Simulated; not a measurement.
Input file for the program:

Input:
```yaml
crystal:
  lattice:
    - [0.0, 2.3203643771, 2.3203643771]
    - [2.3203643771, 0.0, 2.3203643771]
    - [2.3203643771, 2.3203643771, 0.0]
  atoms:
    - { symbol: Hf, position: [0.0, 0.0, 0.0] }
    - { symbol: C, position: [0.5, 0.5, 0.5] }
kpoints:
  mp_grid: { grid: [15, 15, 15] }
  band_path:
    path:
      - [[0.0, 0.0, 0.0], [0.5, 0.0, 0.5], [0.625, 0.25, 0.625]]  # Γ-X-U
      - [[0.375, 0.375, 0.75], [0.0, 0.0, 0.0], [0.5, 0.5, 0.5], [0.5, 0.25, 0.75], [0.5, 0.0, 0.5]]  # K-Γ-L-W-X
    npoints: 18
hamiltonian:
  xc: r2scan
  pseudopotentials: { kind: paw }
scf:
  n_extra_bands: 8
  convergence: { dr2_threshold: 0.0000000001 }
  occupations: { method: gaussian, width: 0.05 }
checkpoint: { write: metal.run }
output:
  forces: true
  stress: true
  eigenvalues: true
  cutoff_correction: 700 eV
  dos:
    e_range: [-15.0, 12.0]
    de: 0.05
    nscf_kmesh: { grid: [23, 23, 23] }
    projected: { site_lists: { cell: [C, Hf] } }
```

Output (shortened):

```
Pseudopotential: Hf, paw, valence charge 26
Pseudopotential: C, paw, valence charge 4
Functional definition: r2SCAN
Crystal: 2 atoms, lattice volume = 24.986 Å³
Basis set: ecut = 500 eV, 609 PW (Γ), exchange–correlation on 96×96×96 points (64 copies of the dense FFT grid, shifted against one another)
Bands: 23, of which v1, the nominal top of the filled ones, is band 15 counted from 1 (14 counted from 0)
Symmetry: 48 space group operations
Space group: Fm-3m (ITA 225), of the structure as read, at distance tolerance 2.9e-5 Å
k-points: 120 of 3375
SCF iter   1: F=—  HF=-15986.869880 eV  |F-HF|=—  |Δ(HF+E_count)|=         —  Δρ=9.53e-3  dr2=1.57e-2  dr2_τ=1.39e-1  ethr=1.77e-3  ⟨swp⟩=5.3  Hψ=11152  notcnv=0  defer=74
preconditioner: auto → Kerker (q_TF=auto, 2.813 Å⁻¹)
SCF iter   2: F=—  HF=-15986.900540 eV  |F-HF|=—  |Δ(HF+E_count)|=   3.07e-2  Δρ=6.28e-3  dr2=1.09e-2  dr2_τ=8.49e-4  ethr=5.22e-5  ⟨swp⟩=2.0  Hψ=6221  notcnv=0  defer=259
SCF iter   3: F=—  HF=-15986.899574 eV  |F-HF|=—  |Δ(HF+E_count)|=   9.66e-4  Δρ=4.35e-3  dr2=4.11e-3  dr2_τ=2.05e-4  ethr=3.63e-5  ⟨swp⟩=2.0  Hψ=3353  notcnv=0  defer=259
SCF iter   4: F=—  HF=-15986.900170 eV  |F-HF|=—  |Δ(HF+E_count)|=   5.96e-4  Δρ=7.52e-4  dr2=8.95e-5  dr2_τ=5.64e-6  ethr=1.37e-5  ⟨swp⟩=2.0  Hψ=3040  notcnv=0  defer=259
SCF iter   5: F=—  HF=-15986.900243 eV  |F-HF|=—  |Δ(HF+E_count)|=   7.34e-5  Δρ=3.64e-4  dr2=4.26e-5  dr2_τ=2.53e-6  ethr=2.98e-7  ⟨swp⟩=2.1  Hψ=3875  notcnv=0  defer=259
SCF iter   6: F=—  HF=-15986.900257 eV  |F-HF|=—  |Δ(HF+E_count)|=   1.39e-5  Δρ=1.16e-4  dr2=2.99e-6  dr2_τ=2.48e-7  ethr=1.42e-7  ⟨swp⟩=2.0  Hψ=3451  notcnv=0  defer=259
SCF iter   7: F=—  HF=-15986.900263 eV  |F-HF|=—  |Δ(HF+E_count)|=   5.30e-6  Δρ=2.74e-5  dr2=1.32e-7  dr2_τ=5.49e-9  ethr=9.98e-9  ⟨swp⟩=2.0  Hψ=4169  notcnv=0  defer=259
SCF iter   8: F=—  HF=-15986.900263 eV  |F-HF|=—  |Δ(HF+E_count)|=   2.14e-7  Δρ=3.93e-6  dr2=2.71e-9  dr2_τ=4.63e-10  ethr=4.40e-10  ⟨swp⟩=2.0  Hψ=4301  notcnv=0  defer=259
SCF iter  10: F=-15986.900263 eV  HF=-15986.900263 eV  |F-HF|=1.09e-11  |Δ(HF+E_count)|=  2.67e-10  Δρ=1.59e-7  dr2=2.97e-12  dr2_τ=1.01e-12  ethr=1.00e-12  ⟨swp⟩=7.9  Hψ=12805  notcnv=0
SCF 1 converged in 10 iterations: F = -15986.900263 eV  dr2 = 2.97e-12
NSCF: frozen V_eff on 110 k-points
NSCF: frozen V_eff on 364 k-points
SCF converged after 10 iterations
Free energy (F): -15986.900263 eV
Harris-Foulkes:  -15986.900263 eV  (|F-HF|=1.09e-11)
Internal energy: -15986.899583 eV  (E = F + TS)
E sigma→0 (E₀):  -15986.899923 eV
Entropy (-TS):   -0.000680 eV (-0.340 meV/atom)
Estimated correction to a cutoff of 700 eV: -0.002570 eV
Fermi energy:    20.208845 eV
--- Per-component energies (eV) ---
  E_band       = 98.168547
  E_kinetic    = 512.502011
  E_local      = -4973.762071  (includes V_loc(G=0)·N_el)
  E_nonlocal   = -1221.565651
  E_hartree    = 2354.473470
  E_xc         = -331.927427
  E_vxc        = -359.878184  (∫ρ·V_xc dr)
  E_paw        = -7052.960897  (= ΣΔE_a)
  E_vpaw       = 1414.301754  (= ΣTr[D̂ρ^β])
  E_aug_tail   = 0.000003  (compensation charges beyond the density's cutoff)
  E_vtau       = 17.623726  (kinetic-family band-sum trace: ∫τ·v_τ [+ j·A + Jᵃ·Aᵃ] dr)
  E_ewald      = -5273.955770
  E_core_change = 0.296748  (= ΣΔE_core)
  E_smearing   = -0.000680  (= −TS)
  E_closure    =  0.000000  (closes the sum)
  Σ components = -15986.900263   (vs F -15986.900263, Δ=0.00e0)
  [band-id]    e_kinetic+e_local+e_nonlocal+2·e_hartree+e_vxc+e_vpaw+e_augmentation_tail+e_vtau = 98.168529   (vs E_band 98.168547, Δ=-1.82e-5)
--- Forces (eV/Å), atoms counted from 1 ---
  atom   1  Hf     0.00000000     0.00000000     0.00000000
  atom   2  C      0.00000000     0.00000000     0.00000000
  max |Σ_I F_I| component: 0.0 eV/Å
--- Stress (GPa, compression-positive) ---
       -0.010992       0.000000       0.000000
        0.000000      -0.010992       0.000000
        0.000000       0.000000      -0.010992
  P = ⅓ Tr σ = -0.0110 GPa (-0.110 kbar)
--- Band table (eV; the first three rows and the last of 120) ---
  k-point 0: bands = ["-42.7024", "-10.4849", "-10.4849", "-10.4849", "7.1253", "8.8741", "8.8741", "8.8741", "8.8760", "8.9653", "8.9653", "8.9653", "21.2646", "21.2646", "21.2646", "21.8084", "21.8084", "21.8084", "23.7476", "23.7476", "27.6857", "31.8923", "45.2280"]
  k-point 1: bands = ["-42.7005", "-10.5176", "-10.4878", "-10.4878", "7.2375", "8.8761", "8.8770", "8.8770", "8.8780", "8.9628", "8.9628", "8.9654", "20.4544", "20.6809", "20.6809", "22.0435", "22.0435", "22.3328", "24.3360", "24.3360", "27.9525", "32.2101", "43.8231"]
  k-point 2: bands = ["-42.6952", "-10.6091", "-10.4962", "-10.4962", "7.5597", "8.8815", "8.8852", "8.8852", "8.8883", "8.9557", "8.9557", "8.9657", "19.2591", "19.7670", "19.7670", "22.4333", "22.4333", "22.8057", "25.5668", "25.5668", "28.6348", "33.0798", "41.6752"]
  k-point 119: bands = ["-42.6442", "-10.9291", "-10.9033", "-10.7281", "8.7987", "8.9029", "8.9117", "8.9139", "8.9336", "8.9384", "8.9386", "9.9133", "16.8512", "17.3295", "17.5457", "23.7965", "24.5297", "27.2782", "27.8570", "28.8240", "34.3203", "34.9790", "35.3791"]
```

Cost: around 18 core-seconds (rough) on shared cores.

The r²SCAN relaxation kept the symmetry of its start. The run is not spin-polarised. Spin–orbit coupling is left out wherever it is not named.

Potentials: the later of the program's two PAW sets.

The program is a plane-wave DFT code.
